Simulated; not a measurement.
ZnF$_{2}$:
```cif
data_F4Zn2
_chemical_formula_sum 'Zn2 F4'
_space_group_name_H-M_alt 'P 1'
_space_group_IT_number 1
_cell_length_a 4.80081
_cell_length_b 4.80081
_cell_length_c 3.17521
_cell_angle_alpha 90.000
_cell_angle_beta 90.000
_cell_angle_gamma 90.000
loop_
_space_group_symop_operation_xyz
  'x, y, z'
loop_
_atom_site_label
_atom_site_type_symbol
_atom_site_fract_x
_atom_site_fract_y
_atom_site_fract_z
_atom_site_occupancy
Zn1 Zn 0.00000 0.00000 0.00000 1
Zn2 Zn 0.50000 0.50000 0.50000 1
F1 F 0.30437 0.30437 0.00000 1
F2 F 0.19563 0.80437 0.50000 1
F3 F 0.69563 0.69563 0.00000 1
F4 F 0.80437 0.19563 0.50000 1
```

Relaxed with PBE.

Task: Give the optical modes at the zone centre with their infrared and Raman activity from DFPT, the unnamed program at the PBE level (PAW).

Result: Transverse frequencies, without the LO–TO term; a row sums one degenerate level.

```csv
ω (cm⁻¹),degeneracy,IR ((D/Å)²/amu),Raman (Å⁴/amu),activity,symmetry
72,1,0.00,0,silent,B1g
114,1,0.00,0,silent,B1u
160,2,9.00,0,IR,Eu
221,2,0.00,2.1,Raman,Eg
225,2,0.90,0,IR,Eu
239,1,0.00,0,silent,A2g
272,1,11.53,0,IR,A2u
306,1,0.00,4.3,Raman,A1g
331,1,0.00,0,silent,B1u
345,2,11.54,0,IR,Eu
480,1,0.00,0.20,Raman,B2g
```

Task: How high does the top mode go among those that the LO–TO term moves?

Result: 464 cm⁻¹ for q along x, 464 cm⁻¹ for q along y, 448 cm⁻¹ for q along z.

Space group P4_2/mnm (rutile). The cell was relaxed with PBE under the symmetry of its start; phonons on a q-mesh show no instability.

Potentials: the later of the program's two PAW sets.
